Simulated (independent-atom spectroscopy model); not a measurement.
**X-ray reflectivity of B₄C / MgO**

Calculated: specular X-ray reflectivity by Parratt recursion with Névot-Croce roughness and Henke factors; no beam divergence or background; θ is the grazing angle of incidence, not 2θ. Photon energy 8047.8 eV; layers from the top.

| layer | density (g/cm³) | thickness (nm) | roughness of its top (nm) |
| --- | --- | --- | --- |
| B₄C | 2.31 | 4.84 | 0.28 |
| MgO | 3.58 | substrate | 0.25 |

(θ (°), log₁₀ R): (0.100, 0.00), (0.150, 0.00), (0.200, -0.01), (0.250, -0.02), (0.300, -0.93), (0.350, -1.70), (0.400, -2.37), (0.450, -3.12), (0.500, -3.91), (0.550, -3.65), (0.600, -3.35), (0.650, -3.20), (0.700, -3.14), (0.750, -3.13), (0.800, -3.15), (0.850, -3.20), (0.900, -3.28), (0.950, -3.38), (1.000, -3.49), (1.050, -3.63), (1.100, -3.80), (1.150, -4.00), (1.200, -4.23), (1.250, -4.52), (1.300, -4.90), (1.350, -5.35), (1.400, -5.57), (1.450, -5.31), (1.500, -5.04), (1.550, -4.85), (1.600, -4.74), (1.650, -4.67), (1.700, -4.64), (1.750, -4.64), (1.800, -4.67), (1.850, -4.72), (1.900, -4.80), (1.950, -4.90), (2.000, -5.03), (2.050, -5.19), (2.100, -5.40), (2.150, -5.66), (2.200, -6.01), (2.250, -6.46), (2.300, -6.77), (2.350, -6.47), (2.400, -6.14), (2.450, -5.92), (2.500, -5.78), (2.550, -5.69)

The reflectivity stays below one half from 0.3° on. Away from its ends the grid shows 3 minima deeper than 0.02 in log₁₀ R, and log₁₀ R is -5.7 at 2.55°.
